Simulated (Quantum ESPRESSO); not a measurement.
TlF: field gradients at the nuclei

```
CELL_PARAMETERS angstrom
      3.68893     0.00000     0.00000
      0.00000     3.68893     0.00000
      0.00000     0.00000     6.22358
ATOMIC_POSITIONS crystal
  Tl 0.00000 0.50000 0.74417
  Tl 0.50000 0.00000 0.25583
  F  0.50000 0.00000 0.86423
  F  0.00000 0.50000 0.13577
```
Geometry: a computed entry of the Materials Project; it was not checked against measured cells. It is TlF in P4/nmm; whether this form has been observed was not checked. Stability against distortions was not tested. Forces on the atoms reach 0.12 eV/Å at this level.

Computed: field gradients by PBE PAW (JTH datasets; density from pw.x of a modified build of Quantum ESPRESSO, gradients reconstructed from it by a script), 22.5 Ha, k-mesh 6×6×4 through Γ.

```tsv
site	site symmetry	Vzz (a.u.)	η_Q	∣C_Q∣ (MHz)
Tl (atoms 1, 2)	4mm	-1.289	0.00	–
F (atoms 3, 4)	4mm	0.090	0.00	–
```

Principal values are ordered |Vxx| ≤ |Vyy| ≤ |Vzz|, η = (Vxx − Vyy)/Vzz, and C_Q = eQVzz/h is given by its size. Cores are frozen. Against all-electron runs on small test molecules, this scheme's |Vzz| missed by −6 to +4 % (−29 % in KF) on F. Tl had no test against all-electron runs. Spin–orbit coupling is left out, a limit on Tl.
